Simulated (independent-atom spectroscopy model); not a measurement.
Peak areas are calculated for a homogeneous solid (computed cross sections, dipole angular factors, TPP-2M paths, tabulated binding energies of the elements, no chemical shifts). The TPP-2M gap parameter is set to 0, which shortens the paths if the solid is an insulator. At this photon energy non-dipole terms are ignored and TPP-2M is extrapolated. Listed are full shells bound by more than 14 eV, with kinetic energy above 150 eV and area above 1 % of the strongest (a doublet is listed only if both partners pass the cuts on binding and kinetic energy, and then whole if its stronger partner passes 1 %); Auger lines and the 2s levels of N, O and F are left out, and shallow levels are bands in real solids. Conditions: photon energy 5414.7 eV, 45° between source and analyser; density 3.176 g/cm³.

Task: Every element of the compound shows at least one peak. Which elements are present, and in what ratio?

```csv
binding energy (eV),relative intensity
42.2,1.9
74.1,2.2
162.5,2.8
163.6,1.5
230.9,10.1
512.1,2.5
519.8,1.3
574.1,9.3
583.8,4.9
626.7,4.2
696.0,14.2
1303.0,11.4
2472.0,100.0
```

In this model the signal per atom, relative to the largest, is 0.379 for the peak at 696.0, 1.00 for the peak at 2472.0, 0.335 for the peak at 626.7, 0.455 for the peak at 1303.0.

Result: Mg₂VCr₃S₈. Assignments: 42.2 Cr 3p, 74.1 Cr 3s, 162.5 S 2p3/2, 163.6 S 2p1/2, 230.9 S 2s, 512.1 V 2p3/2, 519.8 V 2p1/2, 574.1 Cr 2p3/2, 583.8 Cr 2p1/2, 626.7 V 2s, 696.0 Cr 2s, 1303.0 Mg 1s, 2472.0 S 1s. Intensity over signal per atom gives Cr 14.2/0.379 ≈ 38, S 100.0/1.00 ≈ 100, V 4.2/0.335 ≈ 12, Mg 11.4/0.455 ≈ 25, in the ratio 3 : 8 : 1 : 2.
